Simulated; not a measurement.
The cell comes from COD entry 1539397, which wasn't checked; take it as a given geometry.

An input for YIn: DFT, LDA, PAW with the program's default frozen-core files, scalar-relativistic. The PAW files were made with PBE; their cores are remade for this functional.

```yaml
crystal:
  lattice:
    - [3.81, 0.0, 0.0]
    - [0.0, 3.81, 0.0]
    - [0.0, 0.0, 3.81]
  atoms:
    - { symbol: "Y", position: [0.5, 0.5, 0.5] }
    - { symbol: In, position: [0.0, 0.0, 0.0] }
kpoints:
  mp_grid: { grid: [10, 10, 10] }
  band_path:
    path:
      - [0.0, 0.0, 0.0]
      - [0.0, 0.5, 0.0]
      - [0.5, 0.5, 0.0]
      - [0.0, 0.0, 0.0]
      - [0.5, 0.5, 0.5]
      - [0.0, 0.5, 0.0]
      - [0.5, 0.5, 0.5]
      - [0.5, 0.5, 0.0]
    npoints: 5
scf:
  occupations: { method: fermi_dirac, width: 0.05 }
hamiltonian:
  xc: lda
  pseudopotentials: { kind: paw }
output:
  forces: true
  stress: true
  eigenvalues: true
  efg: { contact_densities: true }
```

Set-up and iterations as logged by the program (the results part is left out, to be predicted):

```
Engine: dft
Pseudopotentials: kind: paw
Pseudopotential: Y, paw, valence charge 11, recommended cutoff 420 eV (normal)
Pseudopotential: In, paw, valence charge 13, recommended cutoff 420 eV (normal)
Functional definition: SPW92
  exchange = slater_x
  correlation = pw_c
Crystal: 2 atoms, lattice volume = 55.306 Å³
Basis set: ecut = 420 eV, 1045 PW (Γ)
Bands: 16, of which v1, the nominal top of the filled ones, is band 12 counted from 1 (11 counted from 0)
Symmetry: 48 space group operations
Space group: Pm-3m (ITA 221), of the structure as read, at distance tolerance 3.8e-5 Å
k-points: 56 of 1000
Non-local potential: Y, projectors of the file, l = 0: 3, l = 1: 2, l = 2: 2, l = 3: 1
Non-local potential: In, projectors of the file, l = 0: 2, l = 1: 2, l = 2: 2, l = 3: 2
PAW form: soft (Blöchl's): semilocal exchange-correlation on the pseudo side does not see the compensation charge
PAW frozen core: Y, regenerated for the run's functional, and the local potential with it (the file was generated under x = pbe(κ = 0.804, μ = 0.2195149727645171), c = pbe(β = 0.06672455060314922))
PAW frozen core: In, regenerated for the run's functional, and the local potential with it (the file was generated under x = pbe(κ = 0.804, μ = 0.2195149727645171), c = pbe(β = 0.06672455060314922))
PAW one-centre angular grid: Y, 590 points (default); XC on 64 Gauss nodes
PAW one-centre angular grid: In, 590 points (default); XC on 64 Gauss nodes
Initial density: superposition of atomic densities (neutral atoms: chi_scale 0, normalization atom), corrected by the library's trained network
Initial wavefunctions: pseudopotential atomic-orbital guess
Functional: x = slater, c = lda
SCF iter   1: F=—  HF=-9203.781098 eV  |F-HF|=—  |Δ(HF+E_count)|=         —  Δρ=6.79e-3  dr2=1.68e-2  ethr=1.77e-3  ⟨swp⟩=5.8  Hψ=4462  notcnv=0
SCF iter   2: F=—  HF=-9203.775659 eV  |F-HF|=—  |Δ(HF+E_count)|=   5.44e-3  Δρ=3.04e-3  dr2=3.61e-3  ethr=7.01e-5  ⟨swp⟩=2.6  Hψ=1804  notcnv=0
SCF iter   3: F=—  HF=-9203.774794 eV  |F-HF|=—  |Δ(HF+E_count)|=   8.65e-4  Δρ=5.50e-4  dr2=1.70e-4  ethr=1.50e-5  ⟨swp⟩=2.1  Hψ=1364  notcnv=0
SCF iter   4: F=—  HF=-9203.774779 eV  |F-HF|=—  |Δ(HF+E_count)|=   1.58e-5  Δρ=1.13e-4  dr2=1.15e-5  ethr=7.08e-7  ⟨swp⟩=2.2  Hψ=1053  notcnv=0
SCF iter   5: F=—  HF=-9203.774774 eV  |F-HF|=—  |Δ(HF+E_count)|=   4.45e-6  Δρ=2.44e-5  dr2=2.87e-7  ethr=4.80e-8  ⟨swp⟩=2.9  Hψ=1529  notcnv=0
SCF iter   6: F=-9203.774774 eV  HF=-9203.774774 eV  |F-HF|=7.69e-10  |Δ(HF+E_count)|=   4.99e-8  Δρ=5.56e-6  dr2=1.11e-8  ethr=4.17e-10  ⟨swp⟩=5.6  Hψ=3602  notcnv=0
```

(1) What pressure will this run report?

(2) Is there a band gap?

## Answers

(1) -6.45 GPa (positive in compression).

(2) none: bands cross the Fermi level, a metal.

Timing: the run behind this (2 atoms in its input) needed 4.2 s of wall time on one thread (processor not recorded). The program was a development build.
